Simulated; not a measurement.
According to plane-wave PAW PBEsol, TeMo in the CsCl type structure (Pm-3m) relaxes to a = 3.295 Å. Its formation energy from the elements is 0.25 eV/atom, with no fitted shifts.

Electronic character: metallic (no gap). Gap from PBEsol with spin–orbit coupling: none (metallic).

An equation-of-state fit gives a bulk modulus of 174 GPa. The relaxed-ion elastic constants in GPa are C11 = 341, C12 = 90.4, C44 = 106. The elastic constants imply a Debye temperature near 417 K. The highest mode at Γ lies at 147 cm^-1.

The start of the workflow was typed in or built on a structure type; neither database checked (COD, Materials Project) lists it. Its standing as an ambient phase is unchecked. Symmetry was held in the PBEsol relaxation; of distortions, only those at the zone centre were tested. No spin polarisation was allowed. Its formation energy is positive at this level, so the cell may be metastable or incomplete. As this level gives no gap, shear constants depend on the k-mesh and smearing (Fermi–Dirac, 0.1 eV here). As this level gives no gap, phonon frequencies hold no LO–TO term and depend on the k-mesh and smearing (Fermi–Dirac, 0.1 eV here). The references are the lowest solids computed at this level, not always the standard phases. Spin–orbit coupling is left out wherever it is not named.

Potentials: the earlier of the program's two PAW sets. The files were generated under PBE; for other functionals the program regenerates the frozen cores, and for LDA and PBEsol the local potential too.
